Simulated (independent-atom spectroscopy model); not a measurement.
Simulated primary fluorescence of a thick homogeneous sample (Sherman equation, xraylib cascade cross sections); no secondary enhancement or detector response. Only a fixed set of main lines is modelled (Kα, Kβ; from Sc Lℓ, Lη, Lα, Lβ1-4,6,15, Lγ1-3; from Gd Mα and Mβ, which are rough), and Siegbahn partners within 80 eV are merged at their weighted mean. Lines under 1 keV or 0.3 % are left out. Conditions: 15 keV photons, incidence 45°, take-off 45° from the surface.

Q: Every element of the compound shows at least one peak. Which elements are present, and in what ratio?

```csv
energy (keV),relative intensity
1.098,0.35
5.943,0.61
6.716,17.6
7.471,2.2
7.526,12.8
7.653,3.2
7.910,3.8
8.757,1.9
9.072,1.0
9.243,100.0
10.263,15.3
```

A: HoGa₃. Assignments: 1.098 Ga Lα1,2, 5.943 Ho Lℓ, 6.716 Ho Lα1,2, 7.471 Ho Lβ4, 7.526 Ho Lβ1, 7.653 Ho Lβ3, 7.910 Ho Lβ2,15, 8.757 Ho Lγ1, 9.072 Ho Lγ2,3, 9.243 Ga Kα1,2, 10.263 Ga Kβ1,3. In a thick sample the intensity ratios also depend on absorption in the matrix, so the composition follows only by matching a full calculation.
